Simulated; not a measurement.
Trial structure of RuPt3, not yet relaxed:

```cif
data_structure
_symmetry_space_group_name_H-M 'P4/mmm'
_symmetry_Int_Tables_number 123
_cell_length_a 4.3426
_cell_length_b 4.3426
_cell_length_c 3.3976
_cell_angle_alpha 90.000
_cell_angle_beta 90.000
_cell_angle_gamma 90.000
_cell_volume 64.07
loop_
_atom_site_label
_atom_site_type_symbol
_atom_site_symmetry_multiplicity
_atom_site_Wyckoff_symbol
_atom_site_fract_x
_atom_site_fract_y
_atom_site_fract_z
_atom_site_occupancy
Ru1 Ru 1 d 0.50000 0.50000 0.50000 1
Pt1 Pt 1 b 0.00000 0.00000 0.50000 1
Pt2 Pt 2 f 0.00000 0.50000 0.00000 1
```

All numbers below come from DFT PBE, scalar-relativistic, plane waves, PAW. Plane waves to 420 eV, a k mesh through Γ of 4×4×6 on the computed 4-atom cell and Gaussian smearing (0.10 eV); no spin polarisation.

Energies over the elements count from the elements' standard structures at the same level, with no fitted energy shifts.

Question: What does a single point on this coarse mesh give?

Answer: The pressure is -8.4 GPa (the mean over three directions, positive in compression), the largest force is 0.00 eV/Å (symmetry fixes the atoms), and the energy is +0.27 eV/atom against the elements. The shortest distance is 2.76 Å.

Question: Is it a good guess?

Answer: A rough one: relaxing gains about 0.21 eV/atom (the start's value is from the coarse mesh, so the gain is rough) in 14 ionic steps and ends at +0.07 eV/atom on the finer mesh. The symmetry goes from P4/mmm (No. 123) to Pm-3m (No. 221). The end has the Cu3Au (L1_2) type. The volume per atom shrinks by 5.4 %, from 16.0 to 15.2 Å³. The shortest distance goes from 2.76 Å (Ru–Pt and Pt–Pt) to 2.78 Å (Ru–Pt and Pt–Pt). Conventional cell: a = 3.929 Å. Ru has 12 Pt at 2.78 Å; around Pt lie 4 Ru at 2.78 Å and 8 Pt at 2.78 Å.

The last run used collinear spin, a 12×12×12 mesh for its 4-atom cell and Gaussian smearing of 0.10 eV. Spin–orbit coupling, which can matter for Pt, is left out. The relaxation can't lower the symmetry of the start, and the grade says only how near the guess is to its own end. A later test with randomly moved atoms came back to the same energy, though modes that don't fit the test's cell weren't probed.

Wall times with 4 atoms in the input, where recorded: PBE single point (2 runs), 1.5 to 3.2 s each; PBE cell relaxation (2 runs), 18 to 60 s each. They ran on one thread of Intel Xeon 6975P-C (Granite Rapids). Launch command: `dft run input.yaml --threads 1 --pin off --max-ram 2560MiB --backend cpu --events-out ev --progress --plain --runs-dir out`. Each time covers all that its run computed. The hosts were shared with other jobs. The program was a development build.
